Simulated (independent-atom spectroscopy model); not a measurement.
Simulated for a thin foil from relativistic binary-encounter-Bethe cross sections with tabulated yields, Coster-Kronig feeding and branching; no absorption or detector response. Only a fixed set of main lines is modelled (Kα, Kβ; from Sc Lℓ, Lη, Lα, Lβ1-4,6,15, Lγ1-3; from Gd Mα and Mβ, which are rough), and Siegbahn partners within 80 eV are merged at their weighted mean. Lines under 0.5 % are left out. Conditions: 200 keV beam, spectrum up to 10 keV.

Question: Every element of the compound shows at least one peak. Which elements are present, and in what ratio?

```tsv
energy (keV)	relative intensity
2.195	100.0
2.281	53.3
3.954	2.3
4.331	0.72
4.465	58.5
4.827	26.1
4.897	10.3
4.994	0.51
5.157	9.2
5.531	4.2
5.804	2.4
8.722	3.3
9.899	6.6
9.989	57.9
```

In this model the signal per atom, relative to the largest, is 1.00 for the peak at 2.195, 0.585 for the peak at 4.465.

Answer: BaHg. Assignments: 2.195 Hg Mα1,2, 2.281 Hg Mβ, 3.954 Ba Lℓ, 4.331 Ba Lη, 4.465 Ba Lα1,2, 4.827 Ba Lβ1, 4.897 Ba Lβ3,4, 4.994 Ba Lβ6, 5.157 Ba Lβ2,15, 5.531 Ba Lγ1, 5.804 Ba Lγ2,3, 8.722 Hg Lℓ, 9.899 Hg Lα2, 9.989 Hg Lα1. Intensity over signal per atom gives Hg 100.0/1.00 ≈ 100, Ba 58.5/0.585 ≈ 100, in the ratio 1 : 1.
